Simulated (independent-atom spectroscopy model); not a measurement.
Simulated: angle-resolved photoelectron peak ratio of a uniform film on a substrate, with effective attenuation lengths from TPP-2M inelastic mean free paths (nominal band gaps) corrected for elastic scattering by the single-scattering albedo, Dirac-Hartree-Slater cross sections, magic-angle geometry in the dipole approximation. Angles are from the surface normal. Film HfO₂ (9.62 g/cm³) on MgO (3.58 g/cm³), photon energy 1486.7 eV, peaks Hf 4d5/2 (film) and Mg 1s (substrate).

Attenuation lengths: 1.65 nm for the film peak in the film, 0.461 nm for the substrate peak in the film and 0.545 nm in the substrate.

Question: The model is R = R∞·[1 − exp(−d/(L_f cos θ))]/exp(−d/(L_s cos θ)), with L_f and L_s the lengths of the film and substrate peaks in the film, and R∞ = 1.204 the ratio of the two bulk signals. How thick is the film?

```tsv
emission angle (°)	film/substrate ratio
0	64.6
10	69.6
20	88.0
30	135
40	275
```

Answer: d = 2.0 nm. At normal emission 1 − exp(−d/L_f) = 0.702 and exp(−d/L_s) = 0.0131, which gives R ≈ 64.6.
